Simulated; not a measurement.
## A decomposition energy, worked out: HfBiH2

All numbers below come from an electronic-structure code, DFT PBE, scalar-relativistic, plane waves, PAW. Settings: cutoff 420 eV, Γ-centred meshes spaced at most about 0.3 Å⁻¹, and about 0.25 Å⁻¹ or finer for metals (2π included), Gaussian smearing. No spin polarisation.

The zero of energy is the elements' standard structures at the same level (H₂ as a molecule); no fitted shifts are applied.

These are static total energies at zero pressure. These runs have no spin–orbit coupling, which can matter for Bi and Hf. With hydrogen, zero-point motion can shift formation energies by some tens of meV/atom.

A trial structure of HfBiH2 (reached from: LiAgO2 type (Pmmm); relaxed: space group Pmmm (No. 47), a = 3.297 Å, b = 3.303 Å, c = 5.886 Å) has a formation energy of 0.231 eV/atom. At its composition the lowest mixture among the elements and 6 reference phases computed alike (others may be missing) consists of these:

```tsv
phase	source	ΔE_f (eV/atom)
Bi (solid)	element	0.000
HfH2 (I4/mmm)	COD	-0.473
```

Q: Write the balanced decomposition and find its energy per atom, per formula unit and per mole of formula units.

A: Balancing Hf, Bi and H gives HfBiH2 → Bi + HfH2. The left side holds 4 atoms, and the products take 1/4 (Bi) and 3/4 (HfH2) of them. The mixture therefore lies at 1/4 × (0.000) + 3/4 × (-0.473) = -0.355 eV/atom. The reaction energy is -0.355 − (0.231) = -0.586 eV/atom. Times 4 atoms that is -2.344 eV per HfBiH2, and times 96.485 it is -226 kJ per mole of HfBiH2. Decomposition is downhill, so the trial structure is unstable against this mixture.
